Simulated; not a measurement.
A starting guess for LaScHO2:

```yaml
crystal:
  lattice:
    - [4.16220, 0.00000, 0.00000]
    - [0.00000, 4.16220, 0.00000]
    - [0.00000, 0.00000, 3.88680]
  atoms:
    - { symbol: La, position: [0.50000, 0.50000, 0.50000] }
    - { symbol: Sc, position: [0.00000, 0.00000, 0.00000] }
    - { symbol: O, position: [0.50000, 0.00000, 0.00000] }
    - { symbol: O, position: [0.00000, 0.50000, 0.00000] }
    - { symbol: H, position: [0.00000, 0.00000, 0.50000] }
```

Q: What pressure does DFT-PBE with PAW potentials find here?

A: -3.4 GPa.

Q: Cell and atoms are relaxed under the start's symmetry. What changes?

A: The volume shrinks by 3.6 % and the energy changes by -8 meV/atom; space group P4/mmm. Structure at the end of this first relaxation, on a coarse k-mesh:
```yaml
crystal:
  lattice:
    - [4.15602, 0.00000, 0.00000]
    - [0.00000, 4.15602, 0.00000]
    - [0.00000, 0.00000, 3.75832]
  atoms:
    - { symbol: La, position: [0.50000, 0.50000, 0.50000] }
    - { symbol: Sc, position: [0.00000, 0.00000, 0.00000] }
    - { symbol: O, position: [0.50000, 0.00000, 0.00000] }
    - { symbol: O, position: [0.00000, 0.50000, 0.00000] }
    - { symbol: H, position: [0.00000, 0.00000, 0.50000] }
```

The start of the workflow was typed in or built on a structure type; neither database checked (COD, Materials Project) lists it. Whether it is the stable phase at ambient conditions was not checked. The PBE relaxation kept the symmetry of its start; whether a distortion lowers the energy is not shown. The run is not spin-polarised. Scalar-relativistic: spin–orbit coupling is off unless named, which matters more the heavier the elements.

Potentials: the earlier of the program's two PAW sets.
